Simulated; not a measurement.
B4C in space group Cm (No. 8; Pearson symbol mS30) under volume change, plane-wave PAW PBEsol, shape and atoms relaxed at each volume.

```json
[
 {"V (Å³/atom)": "6.523", "E − E(relaxed) (meV/atom)": "___", "P (GPa)": "___", "gap on the k-mesh (eV)": "___"},
 {"V (Å³/atom)": "6.738", "E − E(relaxed) (meV/atom)": "___", "P (GPa)": "___", "gap on the k-mesh (eV)": "___"},
 {"V (Å³/atom)": "6.953", "E − E(relaxed) (meV/atom)": "5.1", "P (GPa)": "7.81", "gap on the k-mesh (eV)": "2.80"},
 {"V (Å³/atom)": "7.168", "E − E(relaxed) (meV/atom)": "0.0", "P (GPa)": "0.00", "gap on the k-mesh (eV)": "2.82"},
 {"V (Å³/atom)": "7.383", "E − E(relaxed) (meV/atom)": "4.7", "P (GPa)": "-6.84", "gap on the k-mesh (eV)": "2.85"},
 {"V (Å³/atom)": "7.598", "E − E(relaxed) (meV/atom)": "18.0", "P (GPa)": "-12.81", "gap on the k-mesh (eV)": "2.87"},
 {"V (Å³/atom)": "7.813", "E − E(relaxed) (meV/atom)": "38.7", "P (GPa)": "-18.04", "gap on the k-mesh (eV)": "2.88"}
]
```

Task: Fill in the missing entries.

Result: 
- 6.738, E − E(relaxed) (meV/atom): 21.5
- 6.738, P (GPa): 16.73
- 6.738, gap on the k-mesh (eV): 2.78
- 6.523, E − E(relaxed) (meV/atom): 50.6
- 6.523, P (GPa): 26.92
- 6.523, gap on the k-mesh (eV): 2.75

Task: What does a third-order Birch–Murnaghan fit give for V₀, B₀ and B′?

Result: V₀ = 7.17 Å³/atom, B₀ = 243 GPa, B′ = 3.4.

Task: How does the gap respond to pressure near equilibrium?

Result: dE_g/d ln V ≈ 0.7 eV, so dE_g/dP = −(dE_g/d ln V)/B₀ ≈ -3.1 meV/GPa (for the gap sampled on this mesh).

The workflow started from a Materials Project entry (that database holds measured and hypothetical structures alike); the Crystallography Open Database copy checked does not list it. Whether it is the stable phase at ambient conditions was not checked. The cell was relaxed with PBEsol under the symmetry of its start; phonons on a q-mesh show no instability.

Potentials: the later of the program's two PAW sets.
